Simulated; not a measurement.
## Relaxing AcBi, relaxed from a wurtzite start to space group P6_3/mmc (read at 0.02 Å)

Computed with an electronic-structure code (plane waves, PAW, 600 eV cutoff): PBEsol, scalar-relativistic, no spin polarisation, 6×6×6 k-mesh, Gaussian smearing of 0.05 eV. The datasets are the program's generated set soft_2.

The start was a prototype's sites filled with these elements, not a measured cell.

Starting cell:

```xyz
4
Lattice="5.4144 0.0000 0.0000 -2.7072 4.6890 0.0000 0.0000 0.0000 8.8676" Properties=species:S:1:pos:R:3 pbc="T T T"
Ac    2.7072    1.5630    0.0000
Ac    0.0000    3.1260    4.4338
Bi    2.7072    1.5630    5.5440
Bi    0.0000    3.1260    1.1102
```

The first steps of the search for zero pressure:

| run | level | k-mesh | kind | V (Å³/atom) | P (GPa) | gap on the mesh (eV) |
| --- | --- | --- | --- | --- | --- | --- |
| 1 | PBEsol | 4×4×2 | fixed cell | 56.28 | -1.4 | 0.91 |

In a fixed cell the atoms aren't relaxed, so its pressure can be far from that of the relaxed cell at the same volume.

(1) At which volume does PBEsol reach zero pressure?

Answer:

(1) 48.40 Å³/atom, about 14.0 % under the start.

The steps that followed:

| run | level | k-mesh | kind | V (Å³/atom) | P (GPa) | E − E(final) (meV/atom) | gap on the mesh (eV) |
| --- | --- | --- | --- | --- | --- | --- | --- |
| 2 | PBEsol | 4×4×2 | shape and atoms relaxed, volume fixed | 56.28 | -3.8 | – | 0.29 |
| 3 | PBEsol | 4×4×2 | shape and atoms relaxed, volume fixed | 54.84 | -3.3 | – | 0.26 |
| 4 | PBEsol | 4×4×2 | shape and atoms relaxed, volume fixed | 52.10 | -2.1 | – | 0.19 |
| 5 | PBEsol | 4×4×2 | shape and atoms relaxed, volume fixed | 49.50 | -0.6 | – | 0.14 |
| 6 | PBEsol | 4×4×2 | shape and atoms relaxed, volume fixed | 48.59 | 0.0 | – | 0.11 |
| 7 | PBEsol | 6×6×6 | shape and atoms relaxed, volume fixed | 48.59 | -0.1 | 0.0 | metal |
| 8 | PBEsol | 6×6×6 | shape and atoms relaxed, volume fixed | 48.40 | 0.0 | 0.0 | metal |

The cell is relaxed to zero pressure at this level.

The final structure (symmetry read at 0.01 Å). Symmetry: P6_3/mmc, No. 194, hexagonal system. The conventional cell has a = 5.756 Å, b = 5.756 Å, c = 6.746 Å, α = 90.00°, β = 90.00°, γ = 120.00°. Ac (site symmetry -6m2) has 5 Bi at 3.32 to 3.37 Å as nearest neighbours. Around Bi (site symmetry -6m2) lie 5 Ac at 3.32 to 3.37 Å. (Shells end 15 % past the nearest neighbour.)

- At the final geometry the gap, band path included, is zero (metallic).
- Against the elements' standard states, run alike and uncorrected, the formation energy is -0.74 eV/atom.
- The runs in the table took roughly 12 core-minutes.

**Reading the result.**

Formal charges Ac³⁺, Bi³⁻ balance and leave closed shells on every ion, yet the run finds no gap: the anions' valence bands overlap the cations' empty bands by 0.1 eV on the mesh. Semilocal functionals make gaps too small, by up to about 1 eV in such compounds, so the real crystal may have a narrow gap or be a semimetal.

Spin–orbit coupling, which matters for such heavy elements, is left out.
